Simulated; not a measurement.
An input and the part of its output that reports the observables at the nuclei.

The cell is an entry of the Crystallography Open Database (COD), relaxed with PBE at fixed cell and then changed (volume scaled by 1.02, ions relaxed).

```yaml
crystal:
  lattice:
    - [1.9779741083, 1.1419838839, 9.2032130236]
    - [-1.9779741083, 1.1419838839, 9.2032130236]
    - [0.0, -2.2839677678, 9.2032130236]
  atoms:
    - { symbol: Bi, position: [0.5973248577, 0.5973248577, 0.5973248577] }
    - { symbol: Bi, position: [0.4026751423, 0.4026751423, 0.4026751423] }
    - { symbol: Se, position: [0.7954369594, 0.7954369594, 0.7954369594] }
    - { symbol: Se, position: [0.2045630406, 0.2045630406, 0.2045630406] }
    - { symbol: Se, position: [0.0, 0.0, 0.0] }
kpoints:
  mp_grid: { grid: [14, 14, 14] }
scf:
  occupations: { method: fermi_dirac, width: 0.05 }
hamiltonian:
  xc: pbe
  pseudopotentials: { kind: paw }
output:
  forces: true
  stress: true
  populations: true
  efg: { quadrupole_moments_barn: { Bi: -0.516 }, contact_densities: true }
relax:
  f_tol: 0.02
  max_steps: 60
```

```sh
dft run input.yaml --threads 1 --pin off --max-ram 3072MiB --backend cpu --events-out ev --progress --plain --runs-dir out
```

The run relaxes the ions first, and the block belongs to the relaxed positions.

Of the output, the block on the nuclei alone is shown; the set-up, the SCF iterations, energies, forces and stress are cut. One atom of each set with nearly equal values is shown.

```
--- PAW observables at the nuclei: V_zz in 10²¹ V/m², potentials from the cell's mean, atoms counted from 1 ---
  atom   1  Bi V_zz =    +2.297652   η = 0.0000   by run symmetry: allowed   C_q = -28.6674 MHz
            electrostatic potential = -17830.681856 V   contact ρ = 17906672.878586 e/Å³
  atom   3  Se V_zz =    +3.775887   η = 0.0000   by run symmetry: allowed
            electrostatic potential = -4714.344628 V   contact ρ = 262897.865731 e/Å³
  atom   5  Se V_zz =    +9.390395   η = 0.0000   by run symmetry: allowed
            electrostatic potential = -4714.478752 V   contact ρ = 262888.095187 e/Å³
```

The relaxation (3 steps) took 2 min of wall time (2 min of CPU time) and 1.6 GiB at its peak, on 1 thread of Intel Xeon 6975P-C (Granite Rapids) (x86_64; 16 cores open to the job, memory cap 3.0 GiB, no GPU), a shared host with a load of 0.5 a core.

With no gap above 0.1 eV, as in a metal, the gradients can converge slowly in k. Spin–orbit coupling is left out, which by the program's warning shifts gradients at and beside heavy atoms such as Bi by some per cent, and by up to a factor of two. Semilocal functionals make gaps too small and can close them, so the real compound need not be a metal. At this changed cell the PBE pressure is 10 GPa.
